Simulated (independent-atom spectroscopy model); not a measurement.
Simulated ion backscattering from a thin film (Rutherford cross sections with L'Ecuyer screening, mean atomic weights, no energy loss or resonances); ideal resolution, and atoms about as light as the ion give no peak. Conditions: 2.3 MeV ⁴He ions, scattering angle 150°.

Question: Which composition gives this spectrum?

```tsv
energy (keV)	relative intensity
2098	100.0
2130	69.7
```

In this model the signal per atom, relative to the largest, is 0.718 for the peak at 2098, 1.00 for the peak at 2130.

A. Dy₃Pt₄
B. Dy₂Pt
C. DyPt₂
D. DyPt

Answer: B. Assignments: 2098 Dy, 2130 Pt. Intensity over signal per atom gives Dy 100.0/0.718 ≈ 140, Pt 69.7/1.00 ≈ 70, in the ratio 2 : 1.
